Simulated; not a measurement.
In PBE (plane waves, PAW), PbI2 in the trigonal phase (R-3m; Pb on 3a, I on 6c) relaxes to a = 4.674 Å, c = 23.643 Å. Pb has 6 nearest neighbours from 3.28 Å (octahedral); I has 3 nearest neighbours from 3.28 Å (trigonal pyramidal). Against the elements it lies at -0.67 eV/atom, with no fitted shifts.

The Kohn–Sham gap is 2.44 eV (indirect). Electrons at the band edge weigh 0.27, 0.27, 2.3 mₑ (principal values). The hole mass is 0.58, 2.2, 6.3 mₑ (principal values).

The first step of the workflow began from a Materials Project structure, measured or hypothetical; the Crystallography Open Database files this formula in space group No. 166, but the cells were not matched. It is not the phase usual at ambient conditions (space group No. 164). The cell was relaxed with PBE under the symmetry of its start; its stability against distortions is not shown here. The volume lies over 15 % above that of the usual cell of this phase: another minimum, or an error of the functional. A crystal of weakly bound layers computed without a dispersion correction: the cell and the soft elastic constants depend strongly on that. The references are the lowest solids computed at this level, not always the standard phases. Spin–orbit coupling is left out wherever it is not named.

Potentials: the later of the program's two PAW sets.
